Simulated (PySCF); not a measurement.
# What different calculations give for C5H9NO (SMILES CN1CCCC1=O)

**Molecular properties.** Dipole moment: 3.78 D (PBE/def2-TZVP, PySCF) [1]. Dipole moment: 3.93 D (PBE0/def2-TZVP, PySCF) [1]. Highest occupied level: -5.52 eV (PBE/def2-TZVP, PySCF) [1]. Highest occupied level: -6.90 eV (PBE0/def2-TZVP, PySCF) [1]. Orbital gap: 5.26 eV (PBE/def2-TZVP, PySCF) [1]. Orbital gap: 7.72 eV (PBE0/def2-TZVP, PySCF) [1].

[1] gas phase, geometry B3LYP-D3(BJ)/def2-SVP.

Each value carries the errors of the level beside it; levels differ from row to row.
